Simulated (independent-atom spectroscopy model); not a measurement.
Calculated thin-foil intensities (RBEB ionisation, xraylib yields and rates) for an ideal detector. Only a fixed set of main lines is modelled (Kα, Kβ; from Sc Lℓ, Lη, Lα, Lβ1-4,6,15, Lγ1-3; from Gd Mα and Mβ, which are rough), and Siegbahn partners within 80 eV are merged at their weighted mean. Lines under 0.5 % are left out. Conditions: 60 keV beam, spectrum up to 20 keV.

Task: Which composition gives this spectrum?

| energy (keV) | relative intensity |
| --- | --- |
| 0.395 | 2.0 |
| 0.401 | 0.72 |
| 0.452 | 4.9 |
| 0.458 | 1.8 |
| 0.525 | 100.0 |
| 0.529 | 0.68 |
| 1.740 | 51.9 |
| 1.836 | 1.4 |
| 3.313 | 37.1 |
| 3.590 | 4.3 |
| 4.509 | 18.4 |
| 4.932 | 2.4 |

In this model the signal per atom, relative to the largest, is 0.989 for the peak at 4.509, 0.599 for the peak at 0.525, 0.933 for the peak at 1.740, 1.00 for the peak at 3.313.

A. K₂Ti₂Si₃O₇
B. K₂TiSi₆O₁₅
C. K₂Ti₂Si₅O₉
D. K₂TiSi₃O₉

Result: D. Assignments: 0.395 Ti Lℓ, 0.401 Ti Lη, 0.452 Ti Lα1,2, 0.458 Ti Lβ1, 0.525 O Kα1,2, 0.529 Ti Lβ3,4, 1.740 Si Kα1,2, 1.836 Si Kβ1,3, 3.313 K Kα1,2, 3.590 K Kβ1,3, 4.509 Ti Kα1,2, 4.932 Ti Kβ1,3. Intensity over signal per atom gives Ti 18.4/0.989 ≈ 19, O 100.0/0.599 ≈ 170, Si 51.9/0.933 ≈ 56, K 37.1/1.00 ≈ 37, in the ratio 1 : 9 : 3 : 2.
